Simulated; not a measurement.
Crystals of one structure type (rock salt) and one family of elements, relaxed and computed with PBEsol (plane waves, PAW).

| crystal | V (Å³/atom) | K_Hill (GPa) |
|---|---|---|
| YAs | 23.74 | 82.6 |
| ScBi | 26.20 | 64.5 |
| LaP | 26.71 | 77.5 |
| LuSb | 26.96 | 67.6 |
| LaAs | 28.52 | 70.9 |
| LaSb | 33.58 | ? |
| LaBi | 35.24 | 52.6 |

**Question.** Fit a straight line to ln K against ln V and predict the withheld value.

**Answer.** Least squares on the 6 shown rows: ln K = -1.05 × ln V + (7.715), with a scatter of 7 %. For LaSb this gives 56.0. The run itself gave 57.1, within the scatter.

Standing as an ambient phase not checked: YAs, rock salt; ScBi, rock salt; LaP, rock salt; LuSb, rock salt; LaAs, rock salt; LaSb, rock salt; LaBi, rock salt. Perhaps ordered models of mixed-site phases: ScBi, rock salt. All cells were relaxed under the symmetry of their starts (and spin orders); stability against distortions was not tested throughout. Rows with no word on spin ran without spin polarisation. Scalar-relativistic: spin–orbit coupling is off unless named, which matters more the heavier the elements.

Potentials: the later of the program's two PAW sets.
